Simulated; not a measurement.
Polymorphs of Au, each relaxed with PBEsol in a plane-wave PAW code:

A: diamond (Fd-3m)
a = 6.027 Å, b = 6.027 Å, c = 6.027 Å, α = 90.00°, β = 90.00°, γ = 90.00°

```csv
atom,site,symmetry,x,y,z
Au,8b,-43m,0.5000,0.5000,0.5000
```

B: fcc (Cu type) (Fm-3m)
a = b = c = 4.0816 Å, α = β = γ = 90.00°

```tsv
atom	site	symmetry	x	y	z
Au	4a	m-3m	0.0000	0.0000	0.0000
```

Q: Put the candidates in order of energy per atom at 0 K, lowest first, for PBEsol.

A: B (+0 meV/atom), A (+940 meV/atom)

Typed or built starts, not in the databases checked: A. Not the usual ambient phase: A. Unstable at this level: A. All cells were relaxed under the symmetry of their starts (and spin orders); stability against distortions was not tested throughout. Scalar-relativistic: spin–orbit coupling is off unless named, which matters more the heavier the elements.

Energies hold the estimated change up to a 700 eV cutoff; steps of a few meV lie near the error of the meshes.

Potentials: the earlier of the program's two PAW sets. The files were generated under PBE; for other functionals the program regenerates the frozen cores, and for LDA and PBEsol the local potential too.
